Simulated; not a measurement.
Al2O3 (corundum, R-3c) at seven volumes, plane-wave PAW PBE, shape and atoms relaxed at each. One row is withheld.

```
V (Å³/atom)  P (GPa)  gap on the k-mesh (eV)
-----------  -------  ----------------------
7.969          26.20                    7.02
8.231          16.12                    6.61
8.494           7.45                    6.23
8.757           0.00                    5.86
9.019          -6.41                    5.51
9.282              ?                       ?
9.545         -16.67                    4.83
```

Problem. Fit the shown pressures and predict the withheld one.

Solution. P = (3/2)B₀(x^(7/2) − x^(5/2))[1 + (3/4)(B′ − 4)(x − 1)] with x = (V₀/V)^(2/3). Least squares on the six rows gives V₀ = 8.757 Å³/atom, B₀ = 230 GPa, B′ = 4.02. At V = 9.282, x = 0.9619 and P = -11.91 GPa. The run itself gave -11.93 GPa.

Problem. Do the same for the gap.

Solution. A parabola in y = ln(V/V₀) gives E_g = 5.86 + (-12.1)y + (2)y² eV; at y = 0.0582 that is 5.16 eV. The run gave 5.16 eV.

Symmetry was held in the PBE relaxation.

Potentials: the earlier of the program's two PAW sets.
